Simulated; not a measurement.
An input (plane waves, PAW) for zincblende-structured ThP that has something wrong with it:

```yaml
crystal:
  lattice:
    - [0.0, 3.1696414612, 3.1696414612]
    - [3.1696414612, 0.0, 3.1696414612]
    - [3.1696414612, 3.1696414612, 0.0]
  atoms:
    - { symbol: Xx, position: [0.0, 0.0, 0.0] }
    - { symbol: P, position: [0.25, 0.25, 0.25] }
basis:
  ecutwfc: 420
  ecutrho_ratio: 4
kpoints:
  mp_grid: { grid: [8, 8, 8] }
hamiltonian:
  xc: lda
scf:
  occupations: { method: gaussian, width: 0.05 }
  max_iter: 100
output:
  forces: true
  stress: true
```

Launched as:
```sh
dft run input.yaml --threads 4 --pin off --max-ram 4096MiB --backend cpu --events-out ev --progress --plain --runs-dir out
```

**Question.** What is wrong with it?

**Answer.** An unknown element. Against the sound input: crystal.atoms[0].symbol: "Th" → "Xx" (the cap on iterations is only a precaution).

What the program printed:

```
Error: YAML parse error: error: line 7 column 17: `Xx` is not an element symbol (H … Og, case-exact)
```

The input was refused before any iteration. Cost: 0.04 s on 4 threads of Arm Neoverse N1, on a shared host, peak memory 0.02 GiB. The run before the change (LDA, 420 eV, 8×8×8 mesh) gave:

| run | P (GPa) | gap on the mesh (eV) | cell moment (μB) | largest force component (eV/Å) |
| --- | --- | --- | --- | --- |
| sound | 0.0 | metal | – | 0.000 |

This is a trial structure; measured cells of the compound in the Crystallography Open Database are in space group Fm-3m (rock salt).

Of that run: The cell is a metal with an odd number of electrons, and spin polarisation wasn't tried.
